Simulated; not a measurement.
BaTiO$_{3}$ in space group Amm2 (No. 38; Ba on 2a, Ti on 2b, O on 4e, O on 2a), DFT-PBEsol with PAW potentials. The conduction-band minimum lies at Γ, with 1 equivalent valley. Second derivatives d²E/dk² of the lowest band at one valley (eV·Å²), along Cartesian directions:

| direction | d²E/dk² |
|---|---|
| [100] | 16.37 |
| [010] | 6.741 |
| [001] | 9.970 |
| [110] | 11.55 |
| [101] | 13.17 |
| [011] | 8.329 |

**Question.** Find the principal effective masses, the density-of-states mass and the conductivity mass.

**Answer.** Off-diagonal terms follow from H_xy = H[110] − (H_xx + H_yy)/2, and m*/mₑ = 7.620 eV·Å² over each eigenvalue: 0.47, 0.76, 1.1. One valley's DOS mass (m₁m₂m₃)^(1/3) = 0.74, conductivity mass 3/(Σ 1/mᵢ) = 0.69 mₑ.

**Question.** What effective density of states Nc follows at 300 K for parabolic valleys?

**Answer.** Nc = 2.509e19 × 1 × (0.74)^(3/2) ≈ 1.6e19 cm⁻³.

This is a known low-temperature phase of the composition, computed here at zero pressure and temperature. The PBEsol relaxation kept the symmetry of its start; its stability against distortions is not shown here. No spin polarisation was allowed. Scalar-relativistic: spin–orbit coupling is off unless named, which matters more the heavier the elements.

Potentials: the earlier of the program's two PAW sets. The files were generated under PBE; for other functionals the program regenerates the frozen cores, and for LDA and PBEsol the local potential too.

Edges and masses are those of Kohn–Sham bands, whose gap is no quasiparticle gap.
